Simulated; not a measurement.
BaCd₂P₂:
```
CELL_PARAMETERS angstrom
      4.42313     0.00000     0.00000
     -2.21157     3.83054     0.00000
      0.00000     0.00000     7.59962
ATOMIC_POSITIONS crystal
  Ba 0.00000 0.00000 0.00000
  Cd 0.66667 0.33333 0.36931
  Cd 0.33333 0.66667 0.63069
  P  0.66667 0.33333 0.73244
  P  0.33333 0.66667 0.26756
```

Relaxed with r²SCAN. Special points in fractions of this cell's reciprocal vectors: Γ (0.000, 0.000, 0.000); M (0.500, 0.000, 0.000); K (0.333, 0.333, 0.000); A (0.000, 0.000, 0.500); L (0.500, 0.000, 0.500); H (0.333, 0.333, 0.500).

### Question
List the band energies nearest the valence-band maximum at these points for r²SCAN with spin–orbit coupling (plane waves, PAW).

### Answer
In eV from the valence-band maximum; about four levels below and three above (degenerate sets whole), none deeper than 8.9 eV; points with the same levels are listed once.

```json
[
 {"k": "Γ", "below": "-0.03 -0.03 0.00 0.00", "above": "1.20 1.20 1.22 1.22"},
 {"k": "M", "below": "-1.79 -1.79 -1.79 -1.79 -1.28 -1.28", "above": "1.34 1.34 3.37 3.37 3.38 3.38"},
 {"k": "K", "below": "-1.53 -1.53 -1.38 -1.38", "above": "3.25 3.25 3.27 3.27"},
 {"k": "A", "below": "-0.65 -0.65 -0.62 -0.62", "above": "1.10 1.10 2.17 2.17"},
 {"k": "L", "below": "-0.79 -0.79 -0.70 -0.70", "above": "1.41 1.41 2.40 2.40"},
 {"k": "H", "below": "-1.68 -1.68 -1.68 -1.68", "above": "2.70 2.70 2.74 2.74"}
]
```

Space group P-3m1. The workflow started from a Materials Project entry (that database holds measured and hypothetical structures alike); the Crystallography Open Database copy checked does not list it. Whether it is the stable phase at ambient conditions was not checked. Symmetry was held in the r²SCAN relaxation; its stability against distortions is not shown here.

Potentials: the later of the program's two PAW sets.
